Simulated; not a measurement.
CrB2:
```yaml
crystal:
  lattice:
    - [-1.41384, 1.41384, 2.95841]
    - [1.41384, -1.41384, 2.95841]
    - [1.41384, 1.41384, -2.95841]
  atoms:
    - { symbol: Cr, position: [0.00000, 0.00000, 0.00000] }
    - { symbol: B, position: [0.35692, 0.35692, 0.00000] }
    - { symbol: B, position: [0.64308, 0.64308, 0.00000] }
```

Relaxed with PBEsol. Special points in fractions of this cell's reciprocal vectors: Γ (0.000, 0.000, 0.000); X (0.000, 0.000, 0.500); P (0.250, 0.250, 0.250); N (0.000, 0.500, 0.000); M (0.500, 0.500, -0.500); S (0.307, 0.693, -0.307); S0 (-0.307, 0.307, 0.307); R (-0.114, 0.114, 0.500); G (0.500, 0.500, -0.114).

Problem. List the band energies nearest the Fermi level at these points for PBEsol (plane waves, PAW).

Solution. In eV from the Fermi level; about four levels below and three above (degenerate sets whole), none deeper than 8.9 eV; points with the same levels are listed once.

| k | below | above |
|---|---|---|
| Γ | -5.84 -1.99 -1.72 -1.72 | 0.57 3.33 3.73 3.73 |
| X | -2.83 -1.54 -1.02 -0.83 | 1.80 3.85 4.51 |
| P | -5.42 -5.42 -3.72 -0.88 -0.88 | 0.07 1.80 3.06 |
| N | -3.67 -3.22 -2.71 -0.40 | 0.48 1.98 6.02 |
| M | -2.52 -0.23 | 0.05 0.05 0.47 0.47 |
| S | -7.70 -6.57 -2.57 -1.74 | 0.43 0.57 1.57 |
| R | -3.01 -1.78 -0.85 -0.42 | 1.73 3.96 5.39 |

Space group I4/mmm (MoSi2 or CaC2 type). The cell is a constructed one: a structure type filled with these elements; neither database checked (COD, Materials Project) lists it. COD files the formula under space group No. 191, so this cell is another polymorph or a model. Whether it is the stable phase at ambient conditions was not checked. The cell was relaxed with PBEsol under the symmetry of its start; of distortions, only those at the zone centre were tested. The workflow began spin-polarised and lost its moments.

Potentials: the earlier of the program's two PAW sets. The files were generated under PBE; for other functionals the program regenerates the frozen cores, and for LDA and PBEsol the local potential too.
